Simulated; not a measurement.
Q: Each is relaxed and computed with plane-wave PAW r²SCAN. Which is the only metal?
(A) NdO2, C2/m (Nd on 4i, O on 4i, O on 4i)
(B) InP, P6_3mc (In on 2b, P on 2b, In on 2a, P on 2a)
(C) LiPS3, C2/m (Pearson symbol mS20)
(D) NbP2, C2/m (Nb on 4i, P on 4i, P on 4i)

A: D, NbP2, C2/m (Nb on 4i, P on 4i, P on 4i). NbP2: metal; LiPS3: gap 2.12 eV (indirect); NdO2: gap 1.89 eV (indirect); InP: gap 1.07 eV (direct). Caveat: open 4f shells can settle in a state that is not the lowest. Spin orders computed, not proven ground states: NdO2, C2/m (Nd on 4i, O on 4i, O on 4i) ferromagnetic. Not the usual ambient phase: InP, P6_3mc (In on 2b, P on 2b, In on 2a, P on 2a). Standing as an ambient phase not checked: NbP2, C2/m (Nb on 4i, P on 4i, P on 4i); LiPS3, C2/m (Pearson symbol mS20); NdO2, C2/m (Nd on 4i, O on 4i, O on 4i). All cells were relaxed under the symmetry of their starts (and spin orders); stability against distortions was not tested throughout. Rows with no word on spin ran without spin polarisation. No Hubbard U is applied. Scalar-relativistic: spin–orbit coupling is off unless named, which matters more the heavier the elements.

Potentials: the later of the program's two PAW sets.
